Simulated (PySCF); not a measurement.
C5H4O (SMILES O=C1C=CC=C1): properties at several levels of theory

**Molecular properties.** Dipole moment: 3.26 D (B3LYP/def2-TZVP, PySCF) [1]. Dipole moment: 3.04 D (PBE/def2-TZVP, PySCF) [1]. Highest occupied level: -6.95 eV (B3LYP/def2-TZVP, PySCF) [1]. Highest occupied level: -6.01 eV (PBE/def2-TZVP, PySCF) [1]. Mean static polarisability: 55.5 bohr³ (B3LYP/def2-TZVP, PySCF) [1]. Mean static polarisability: 56.2 bohr³ (PBE/def2-TZVP, PySCF) [1]. Orbital gap: 3.85 eV (B3LYP/def2-TZVP, PySCF) [1]. Orbital gap: 2.15 eV (PBE/def2-TZVP, PySCF) [1].

[1] gas phase, geometry PBE0-D3(BJ)/def2-SVP.

Levels differ between rows, so values are not all on one footing.
